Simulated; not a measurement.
Starting cell, MgSe (rock salt):

```
MgSe
1.0
    0.00000     2.75415     2.75415
    2.75415     0.00000     2.75415
    2.75415     2.75415     0.00000
Se Mg
1 1
Direct
  0.00000   0.00000   0.00000
  0.50000   0.50000   0.50000
```

Scan: atom 2 (Mg, nearest neighbour Se at 2.754 Å; its periodic images, 3.9 Å or more away, move with it) is displaced along Cartesian x, direction (1.000, 0.000, 0.000) in Cartesian axes, by s. The other atoms stay.

Computed with PBE (plane waves to 420 eV, PAW, scalar-relativistic). k mesh 8×8×8 (Γ-centred), Fermi-Dirac smearing 0.05 eV. Energies are smeared free energies. MgSe was relaxed with its symmetry unable to fall. The PAW data are the program's earlier set. The zero of ΔE is the undisplaced structure.

```tsv
s (Å)	ΔE (meV/cell)
-0.550	628
-0.440	325
-0.330	150
-0.220	57
-0.110	13
0.000	0
0.110	13
0.220	57
0.330	150
0.440	325
0.550	628
```

What force constant k = d²E/ds² at s = 0 does the table give?

2.0 eV/Å². It is the second difference of the nearest points, corrected with the next pair.

With k = 2.03 eV/Å² from the forces, is the well harmonic out to s = 0.550 Å?

½ks² = 306 meV/cell against the computed 628 meV/cell, so the well is stiffer than harmonic there.

(For displaced atoms, the force is minus the slope of the energy, and its curvature is a force constant, which sets phonon frequencies.)
